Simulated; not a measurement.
The relaxed structure here is a generated cell of BAs: the first start was made by placing the elements on the sites of a structure type, and the end was not matched to a known phase here, so it may be hypothetical. Known forms of BAs include space group No. 216.

A relaxed structure of BAs. Space group Pmmm (No. 47). Method: r2SCAN (plane waves to 500 eV, PAW, scalar-relativistic).

Space group Pmmm (No. 47); a = 3.2171 Å, b = 5.6955 Å, c = 6.2913 Å, α = β = γ = 90.00°

```csv
atom,site,symmetry,x,y,z
B,1b,mmm,0.5000,0.0000,0.0000
B,1d,mmm,0.5000,0.0000,0.5000
B,2r,mm2,0.0000,0.5000,0.3584
As,4v,m..,0.5000,0.2477,0.2594
```

For BAs, the volume per atom comes out as 14.41 Å³ and the band gap is no gap (metallic). The density of states at the Fermi level is about 0.29 states/eV/atom (0.05 eV Fermi–Dirac broadening, 14×8×8 k-mesh). The shortest distances is B–B 1.78 Å; As–B 2.07 Å; As–As 2.82 Å and the k-mesh comes out as 14×8×8.

Band energies at high-symmetry points (eV from the Fermi level; labels of this space group; no spin-orbit coupling), from −5 eV up to 4.1 eV:

| point | energies |
|---|---|
| Γ | -4.99 -2.97 -2.66 -1.40 -0.72 1.21 1.50 1.90 1.91 2.60 2.93 3.02 3.15 3.21 3.58 |
| X | -4.76 -3.78 -2.11 -1.99 -0.81 -0.41 0.84 1.20 3.08 3.09 |
| S | -4.70 -4.54 -3.52 -3.47 -1.97 -1.78 -1.76 -1.56 -0.18 1.96 2.51 2.72 3.53 4.03 |
| Y | -4.06 -3.17 -2.71 -2.37 -2.36 -0.97 -0.36 0.75 1.04 1.96 2.91 3.36 3.72 |
| Z | -3.46 -3.37 -3.17 -2.72 -1.34 -0.77 0.43 2.08 2.16 2.26 2.56 2.72 2.73 3.91 |
| U | -4.19 -3.84 -2.33 -2.17 -1.85 -1.75 1.80 2.12 2.76 3.29 3.70 |
| R | -4.34 -4.31 -3.01 -2.87 -2.81 -2.54 -0.61 -0.34 -0.12 2.85 3.09 3.12 |
| T | -4.23 -2.25 -2.20 -0.60 -0.34 0.08 0.19 3.34 3.40 3.70 3.76 |

No spin polarisation in the result.

The run could not lose the symmetry of its start, so the end can be a saddle point.

It was reached from a disturbed copy of a P4₂/mmc (No. 131) cell, against which it lies -0.14 eV/atom.
